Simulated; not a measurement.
Fields on a plane of Nb3Al (A15, Cr3Si type)

```yaml
crystal:
  lattice:
    - [5.14348, 0.00000, 0.00000]
    - [0.00000, 5.14348, 0.00000]
    - [0.00000, 0.00000, 5.14348]
  atoms:
    - { symbol: Al, position: [0.00000, 0.00000, 0.00000] }
    - { symbol: Al, position: [0.50000, 0.50000, 0.50000] }
    - { symbol: Nb, position: [0.25000, 0.00000, 0.50000] }
    - { symbol: Nb, position: [0.75000, 0.00000, 0.50000] }
    - { symbol: Nb, position: [0.50000, 0.75000, 0.00000] }
    - { symbol: Nb, position: [0.50000, 0.25000, 0.00000] }
    - { symbol: Nb, position: [0.00000, 0.50000, 0.75000] }
    - { symbol: Nb, position: [0.00000, 0.50000, 0.25000] }
```

The slice is a {100} plane (indices of the conventional cell) through the point (0.000, 0.500, 0.250) (fractional), spanned by u = [100] and v = [010] in vectors of this cell: u (5.14 Å) and v (5.14 Å, at 90° to u). It covers one period; positions are fractions (u, v).

Atoms on it: Nb at (0.00, 0.00).

These are PBEsol (plane waves to 420 eV, PAW, scalar-relativistic) values and carry that method's errors. k mesh 9×9×9. Inside the PAW spheres the values are not all-electron values, and peaks at nuclei hang on which shells count as valence. Nb3Al is run without spin polarisation. Nb3Al was relaxed with its symmetry unable to fall. This structure of Nb3Al comes from the Materials Project and wasn't matched to a measured cell, so whether it has been observed is unchecked.

```
|@@@%*=.               .=*%@@|
|@@@%*-.               .-*%@@|
|@%%*=:.               .:=*%%|
|#**=:.                 .:=**|
|==-:.                   .:-=|
|:...                     ...|
|                            |
|                            |
|                            |
|                            |
|                            |
|                            |
|                            |
|                            |
|                            |
|                            |
|                            |
|                            |
|                            |
|                            |
|                            |
|:...                     ...|
|==-:.                   .:-=|
|#**=:.                 .:=**|
|@%%*=:.               .:=*%%|
|@@@%*-.               .-*%@@|
|@@@%*=.               .=*%@@|
|@@@@#=:               :=#@@@|
```
Scale: ten equal steps from -0.71 (start of ' ') to 0.71 (end of '@'), in the order ' .:-=+*#%@'. Values: log₁₀ of the valence density in e/Å³. The map has 28 points along u (one character each, u = 0 at the left) and 28 along v (v = 0 in the bottom row). The scale is logarithmic, as a density can span decades between atoms and voids.

```
v \ u  0.00  0.11  0.21  0.32  0.43  0.54  0.64  0.75  0.86  0.96
-----  ----  ----  ----  ----  ----  ----  ----  ----  ----  ----
0.96      x     x  <4.0  11.0   9.6   9.0  11.0   7.5     x     x
0.86      x     x   8.4  11.5   9.0   8.2  10.9  10.5  <4.0     x
0.75    7.2   9.4  11.9  11.3   8.3   7.5  10.5  12.1  10.5   7.5
0.64   11.0  11.0  10.6  10.2   9.5   9.3  10.0  10.5  10.9  11.0
0.54    9.0   8.6   7.5   8.4  10.7  11.1   9.3   7.5   8.2   9.0
0.43    9.6   9.3   8.3   8.9  10.4  10.7   9.5   8.3   9.0   9.6
0.32   10.9  11.3  11.5  10.7   8.9   8.4  10.2  11.3  11.5  11.0
0.21   <4.0   6.3  11.3  11.5   8.3   7.5  10.6  11.9   8.4  <4.0
0.11      x     x   6.3  11.3   9.3   8.6  11.0   9.4     x     x
0.00      x     x  <4.0  10.9   9.6   9.0  11.0   7.2     x     x
```

Values: electrostatic potential energy of an electron, from the cell's mean, in eV. Points within 1 Å of a nucleus are blanked (x), as the pseudised field means little there. Values under 4 eV are set to 4. The zero, the cell's mean, hangs on the PAW cores.
